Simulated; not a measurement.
Ti₃C₂ and its competing phases

Method: DFT PBE, scalar-relativistic, plane waves, PAW. All cells share a 420 eV cutoff and Γ-centred k meshes spaced at most about 0.3 Å⁻¹ (about 0.25 or finer for metals, 2π included). No spin polarisation.

Energies over the elements count from the elements' standard structures at the same level, with no fitted energy shifts.

All energies are static (0 K, no zero-point motion). The reference form of C is held partly by dispersion forces, which this level lacks.

The competitors are the elements and 4 reference phases of this chemical system (from databases or known types: Ti2C, Ti3C2, Ti8C5, TiC), relaxed at the same level; other known phases may be missing.

The candidate was reached from: Li3Ga2 type (R-3m).

```cif
data_structure
_symmetry_space_group_name_H-M 'P 1'
_symmetry_Int_Tables_number 1
_cell_length_a 7.8009
_cell_length_b 7.8009
_cell_length_c 7.8009
_cell_angle_alpha 22.718
_cell_angle_beta 22.718
_cell_angle_gamma 22.718
_cell_volume 62.12
loop_
_atom_site_label
_atom_site_type_symbol
_atom_site_fract_x
_atom_site_fract_y
_atom_site_fract_z
_atom_site_occupancy
Ti1 Ti 0.43670 0.43670 0.43670 1
Ti2 Ti 0.56330 0.56330 0.56330 1
Ti3 Ti 0.00000 0.00000 0.00000 1
C1 C 0.72364 0.72364 0.72364 1
C2 C 0.27636 0.27636 0.27636 1
```

Problem. Into what would it decompose?

Solution. Its formation energy is -0.703 eV/atom. The lowest competing mixture at this composition is this:

| phase | space group | source | share of atoms | ΔE_f (eV/atom) |
| --- | --- | --- | --- | --- |
| TiC | Fm-3m (No. 225) | textbook type | 0.1333 | -0.831 |
| Ti8C5 | R-3m (No. 166) | Materials Project | 0.8667 | -0.744 |

The mixture lies at -0.756 eV/atom, and the candidate lies 53 meV/atom above it (52 meV/atom from unrounded values). The candidate matches no cell in the subsets of the Crystallography Open Database and the Materials Project at hand. It is metastable at best. Whether it is a true minimum wasn't tested by phonons.
